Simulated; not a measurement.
Ge:
```
Ge
1.0
    6.02546     0.00000     0.00000
    0.00000     7.48685     0.00000
    0.00000     0.00000    29.00000
Ge
6
Direct
  0.50000   0.36009   0.52367
  0.50000   0.63991   0.47633
  0.79729   0.16210   0.49665
  0.79729   0.83790   0.50335
  0.20271   0.16210   0.49665
  0.20271   0.83790   0.50335
```
Free-standing layer in the xy plane with vacuum along z and no interaction between images.

Relaxed with PBE. Special points in fractions of this cell's reciprocal vectors: Γ (0.000, 0.000, 0.000); X (0.500, 0.000, 0.000); S (0.500, 0.500, 0.000); Y (0.000, 0.500, 0.000).

Problem. List the band energies nearest the Fermi level at these points for DFT-PBE with PAW potentials.

Solution. In eV from the Fermi level; about four levels below and three above (degenerate sets whole), none deeper than 8.9 eV; points with the same levels are listed once.

```json
[
 {"k": "Γ", "below": "-2.48 -2.12 -1.35 -1.28", "above": "0.07 1.26 2.09"},
 {"k": "X", "below": "-1.77 -1.62 -0.57 -0.45", "above": "0.11 0.22 0.52"},
 {"k": "S", "below": "-1.76 -1.70 -1.18 -0.02", "above": "1.08 1.41 1.62"},
 {"k": "Y", "below": "-2.44 -2.06 -1.52 -0.03", "above": "0.39 0.63 1.53"}
]
```

Space group P2/m. The layer was typed in or built on a layer type; whether it exists free-standing was not checked. The PBE relaxation kept the symmetry of its start; its stability against distortions is not shown here. Scalar-relativistic: spin–orbit coupling is off unless named, which matters more the heavier the elements.

Potentials: the later of the program's two PAW sets.
